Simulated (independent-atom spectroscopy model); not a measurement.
Microprobe k-ratios of PmSe₂

Material: PmSe₂, density 6.851 g/cm³ (from a DFT-relaxed cell). Simulated microprobe data: single-scattering Monte Carlo (8000 tracks, Dirac elastic cross sections, Joy-Luo stopping), k-ratios against notional pure-element standards, absorption on the way out, no fluorescence or Coster-Kronig feeding. H to Be give no line.

Beam 20 keV at normal incidence, take-off angle 40°.

```
 line  mass share (%)  k-ratio  k / mass fraction  escaping fraction  mean depth (nm)
Pm Lα            48.2    0.465               0.96               0.91              360
Se Lα            51.8    0.251               0.48               0.30              440
```

Run: 0.95 s of CPU time on 1 thread of Intel(R) Xeon(R) Processor @ 2.60GHz (shared host), peak memory 0.87 GiB. The time includes the standards where they had not yet been cached.
